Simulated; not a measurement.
CsHgCl₃ (cubic perovskite)

```xyz
5
Lattice="5.3974 0.0000 0.0000 0.0000 5.3974 0.0000 0.0000 0.0000 5.3974" Properties=species:S:1:pos:R:3 pbc="T T T"
Cs     0.0000     0.0000     0.0000
Hg     2.6987     2.6987     2.6987
Cl     0.0000     2.6987     2.6987
Cl     2.6987     0.0000     2.6987
Cl     2.6987     2.6987     0.0000
```

The slice is a {210} plane (indices of the conventional cell) through the point (0.500, 0.500, 0.000) (fractional), spanned by u = [100] and v = [021] in vectors of this cell: u (5.40 Å) and v (12.07 Å, at 90° to u). It covers one period; positions are fractions (u, v).

All values below come from PBE (plane waves to 420 eV, PAW, scalar-relativistic). k mesh 9×9×9. Near the nuclei the fields are pseudised (PAW); where an atom keeps semicore shells as valence, they peak there. CsHgCl3 was relaxed with its symmetry unable to fall. Spin-orbit coupling is left out, though Hg is heavy.

Task: Sketch the valence electron density on this plane as a map.

Result: 
| v \ u | 0.00 | 0.14 | 0.29 | 0.43 | 0.57 | 0.71 | 0.86 |
|---|---|---|---|---|---|---|---|
| 0.88 | -1.1 | -1.4 | -1.5 | -1.0 | -1.0 | -1.5 | -1.4 |
| 0.75 | -0.8 | -1.2 | -1.3 | -0.8 | -0.8 | -1.3 | -1.2 |
| 0.62 | -0.8 | -1.1 | -1.5 | -1.2 | -1.2 | -1.5 | -1.1 |
| 0.50 | 1.2 | 0.4 | -0.4 | 0.1 | 0.1 | -0.4 | 0.4 |
| 0.38 | -0.8 | -1.1 | -1.5 | -1.2 | -1.2 | -1.5 | -1.1 |
| 0.25 | -0.8 | -1.2 | -1.3 | -0.8 | -0.8 | -1.3 | -1.2 |
| 0.12 | -1.1 | -1.4 | -1.5 | -1.0 | -1.0 | -1.5 | -1.4 |
| 0.00 | -3.0 | 0.1 | -1.2 | -2.1 | -2.1 | -1.2 | 0.1 |

Values: log₁₀ of the valence density in e/Å³. The scale is logarithmic, as a density can span decades between atoms and voids; values under 0.001 e/Å³ are set to 0.001.
